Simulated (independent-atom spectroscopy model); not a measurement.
Calculated for a thin film: kinematic factor at the mean atomic weight, Rutherford cross section in the laboratory frame with L'Ecuyer screening, area = atoms × cross section. Energy loss, isotope splitting and nuclear resonances are left out, resolution is ideal, and atoms about as light as the ion give no peak. Conditions: 1 MeV ⁴He ions, scattering angle 170°.

Question: Every element of the compound shows at least one peak. Which elements are present, and in what ratio?

| energy (keV) | relative intensity |
| --- | --- |
| 362 | 13.0 |
| 497 | 13.1 |
| 847 | 100.0 |

In this model the signal per atom, relative to the largest, is 0.0325 for the peak at 362, 0.0656 for the peak at 497, 1.00 for the peak at 847.

Answer: Na₂MoO₄. Assignments: 362 O, 497 Na, 847 Mo. Intensity over signal per atom gives O 13.0/0.0325 ≈ 400, Na 13.1/0.0656 ≈ 200, Mo 100.0/1.00 ≈ 100, in the ratio 4 : 2 : 1.
